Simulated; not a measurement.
The relaxed structure here is a generated cell of Zn: the first start was made by placing the elements on the sites of a structure type, and the end was not matched to a known phase here, so it may be hypothetical. Known forms of Zn include space group No. 194.

One stationary structure of Zn. Level of theory: r2SCAN (plane waves to 500 eV, PAW, scalar-relativistic).

```xyz
1
Lattice="0.0000 1.9260 1.9260 1.9260 0.0000 1.9260 1.9260 1.9260 0.0000" Properties=species:S:1:pos:R:3 pbc="T T T"
Zn     0.0000     0.0000     0.0000
```

Q: Determine the symmetry and give the standard cell with its independent sites.

A: Space group Fm-3m (No. 225); a = b = c = 3.852 Å, α = β = γ = 90.00°

```tsv
atom	site	symmetry	x	y	z
Zn	4a	m-3m	0.0000	0.0000	0.0000
```

This is the fcc (Cu type).

Q: Give the shortest distances between elements (the closest pairs, up to four, under 3.6 Å).

A: Zn–Zn 2.72 Å.

```json
{
  "volume_per_atom": "14.29 Å³",
  "density": "7.60 g/cm³",
  "band_gap": "no gap (metallic)",
  "Density of states at the Fermi level": "about 0.36 states/eV/atom (0.05 eV Fermi–Dirac broadening, 21×21×21 k-mesh)"
}
```

No spin polarisation in the result.

The run could not lose the symmetry of its start, so the end can be a saddle point.
